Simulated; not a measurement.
KF (rock salt), relaxed and computed with several functionals (plane waves, PAW). Much of their spread follows the volume that each gives.

| functional | V (Å³/atom) | B₀ by P(V) fit (GPa) |
|---|---|---|
| LDA | 17.20 | 43.7 |
| PBE | 19.91 | ? |
| HSE06 | 19.35 | 31.6 |
| r²SCAN | 18.79 | 35.3 |

Problem. Fit a straight line to ln B₀ against ln V and predict the withheld value.

Solution. Least squares on the 3 shown rows: ln B₀ = -2.67 × ln V + (11.378), with a scatter of 1 %. For PBE this gives 29.7. The run itself gave 29.0, slightly lower. PBE's volume lies beyond those fitted, and three points fix a line only loosely, so a miss this small doesn't show that PBE departs from the trend.

All cells were relaxed under the symmetry of their starts (and spin orders); stability against distortions was not tested throughout.

Potentials: the later of the program's two PAW sets.

The program is a plane-wave DFT code.
